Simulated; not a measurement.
Mg$_{2}$Ge:
```
Mg2Ge
1.0
    0.00000     3.18347     3.18347
    3.18347     0.00000     3.18347
    3.18347     3.18347     0.00000
Ge Mg
1 2
Direct
  0.00000   0.00000   0.00000
  0.25000   0.25000   0.25000
  0.75000   0.75000   0.75000
```

Relaxed with r²SCAN.

Q: Decompose the optical modes at the zone centre into irreducible representations, and say which are infrared and Raman allowed.

A: Point group m-3m: Γ_opt = T1u + T2g. Infrared: T1u. Raman: T2g.

Q: Assign frequencies (DFPT, the unnamed program at the r²SCAN level (PAW); without the LO–TO term).

A: T1u 220, T2g 262 cm⁻¹.

Space group Fm-3m (anti-fluorite). Symmetry was held in the r²SCAN relaxation; of distortions, only those at the zone centre were tested.

Potentials: the later of the program's two PAW sets.
